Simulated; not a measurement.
HfS2:
```xyz
3
Lattice="3.5567 0.0000 0.0000 -1.7783 3.0802 0.0000 0.0000 0.0000 5.6803" Properties=species:S:1:pos:R:3 pbc="T T T"
Hf     0.0000     0.0000     0.0000
S      0.0000     2.0534     1.4457
S      1.7783     1.0267     4.2347
```

x, y and z are the axes in which the lattice vectors are written.

Question: Give the high-frequency dielectric tensor and the Born effective charge tensors of the independent atoms from DFPT, the unnamed program at the LDA level (PAW).

Answer: 
ε∞:
```
12.2  0.00  0.00
0.00  12.2  0.00
0.00  0.00  6.76
```
Z* of atom 1 (Hf), rows: field, columns: displacement, in e:
```
6.92  0.00  0.00
0.00  6.92  0.00
0.00  0.00  2.13
```
Z* of atom 2 (S), rows: field, columns: displacement, in e:
```
-3.46   0.00   0.00
 0.00  -3.46   0.00
 0.00   0.00  -1.06
```

Born charges measure polarisation by displacement and can exceed static charges by far.

Space group P-3m1 (CdI2 type). The cell was relaxed with LDA under the symmetry of its start; phonons on a q-mesh show no instability. No spin polarisation was allowed. A crystal of weakly bound layers computed without a dispersion correction: the cell and the soft elastic constants depend strongly on that. Scalar-relativistic: spin–orbit coupling is off unless named, which matters more the heavier the elements.

Potentials: the later of the program's two PAW sets.
